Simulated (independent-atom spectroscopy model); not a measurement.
# Cu₂SnHgS₄: photoelectron survey

Material: Cu₂SnHgS₄, density 5.644 g/cm³ (from a cell in the Crystallography Open Database). Simulated without chemical shifts from Dirac-Slater cross sections, dipole angular factors and TPP-2M paths; analyser transmission is flat. The TPP-2M gap parameter is set to 0, which shortens the paths if the solid is an insulator. At this photon energy non-dipole terms are ignored and TPP-2M is extrapolated. Listed are full shells bound by more than 14 eV, with kinetic energy above 150 eV and area above 1 % of the strongest (a doublet is listed only if both partners pass the cuts on binding and kinetic energy, and then whole if its stronger partner passes 1 %); Auger lines and the 2s levels of N, O and F are left out, and shallow levels are bands in real solids.

Conditions: photon energy 5414.7 eV, 54.7° between source and analyser.

```csv
binding energy (eV),assignment,relative intensity
23.9,Sn 4d5/2,1.2
24.9,Sn 4d3/2,0.87
64.5,Hg 5p3/2,4.5
75.1,Cu 3p3/2,3.6
77.3,Cu 3p1/2,2.0
83.1,Hg 5p1/2,2.5
83.6,Sn 4p,6.4
99.9,Hg 4f7/2,4.5
104.0,Hg 4f5/2,3.6
122.5,Cu 3s,5.3
127.0,Hg 5s,2.3
137.1,Sn 4s,2.8
162.5,S 2p3/2,2.3
163.6,S 2p1/2,1.2
230.9,S 2s,10.1
358.8,Hg 4d5/2,23.9
378.2,Hg 4d3/2,17.8
484.9,Sn 3d5/2,8.5
493.2,Sn 3d3/2,6.1
576.6,Hg 4p3/2,23.4
680.2,Hg 4p1/2,12.1
714.6,Sn 3p3/2,21.1
756.5,Sn 3p1/2,11.6
802.2,Hg 4s,9.5
884.7,Sn 3s,12.1
932.7,Cu 2p3/2,25.9
952.3,Cu 2p1/2,13.9
1096.7,Cu 2s,30.7
2295.0,Hg 3d5/2,89.3
2385.0,Hg 3d3/2,64.5
2472.0,S 1s,100.0
2847.0,Hg 3p3/2,58.3
3279.0,Hg 3p1/2,24.5
3562.0,Hg 3s,15.0
3929.0,Sn 2p3/2,59.2
4156.0,Sn 2p1/2,29.1
4465.0,Sn 2s,15.8
```

Question: How do the shares of the listed intensity compare with the atomic fractions?

Answer: Hg: 49.0 % of the intensity, 12.5 % of the atoms; Sn: 24.1 % of the intensity, 12.5 % of the atoms; S: 15.6 % of the intensity, 50.0 % of the atoms; Cu: 11.2 % of the intensity, 25.0 % of the atoms. Subshell cross sections and mean free paths differ from peak to peak.
